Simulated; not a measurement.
The cell whose phonons are given is a generated cell of Ir: the first start was made by placing the elements on the sites of a structure type, and the end was not matched to a known phase here, so it may be hypothetical. Known forms of Ir include space group No. 225.

Phonons of a relaxed structure of Ir by density-functional perturbation theory (low response-accuracy setting, no LO–TO term) at Γ and zone-boundary points with q components 0 or ½ of the primitive reciprocal vectors. Method: PBEsol (plane waves to 420 eV, PAW, scalar-relativistic). Γ-centred k-mesh 12×12×18, Fermi–Dirac smearing 0.05 eV. The values are rounded to 5 cm⁻¹; in metals and narrow-gap cells they move by 10 % and more with mesh and smearing.

```yaml
crystal:
  lattice:
    - [4.33472, 0.00000, 0.00000]
    - [-2.16736, 3.75397, 0.00000]
    - [0.00000, 0.00000, 2.67002]
  atoms:
    - { symbol: Ir, position: [0.00000, 0.00000, 0.00000] }
    - { symbol: Ir, position: [0.33333, 0.66667, 0.50000] }
    - { symbol: Ir, position: [0.66667, 0.33333, 0.50000] }
```

Space group P6/mmm (No. 191).

| q | wavenumbers (cm⁻¹; i marks imaginary) |
|---|---|
| Γ | 0 (×3), 100 (×2), 110, 140, 190 (×2) |
| M (½, 0, 0) | 40, 45, 60, 70, 80, 100, 150, 185, 215 |
| A (0, 0, ½) | 80 (×4), 125, 150, 170, 190 (×2) |
| L (½, 0, ½) | 50i, 80, 90, 135, 140, 155, 160, 180, 190 |

It is dynamically unstable: imaginary modes at L (½, 0, ½) (50i cm⁻¹).

Following the mode at L (½, 0, ½): The pattern moves Ir by 1.00 (largest amplitude of each element, relative to the largest of all) and lowers the symmetry to Ibam (No. 72) in a cell of 6 atoms. On relaxation it does not go back: it reaches Ibam (No. 72), 0.10 eV/atom below the parent; volume +0.8 %.

Space group Ibam (No. 72); a = 4.803 Å, b = 7.017 Å, c = 5.197 Å, α = β = γ = 90.00°

```json
[
 {"atom": "Ir", "site": "4a", "symmetry": "222", "x": "0.0000", "y": "0.0000", "z": "0.2500"},
 {"atom": "Ir", "site": "8j", "symmetry": "..m", "x": "0.4106", "y": "0.1738", "z": "0.0000"}
]
```
(The calculation used a cell of 6 atoms; values per cell refer to that cell.)

No spin polarisation in the result.
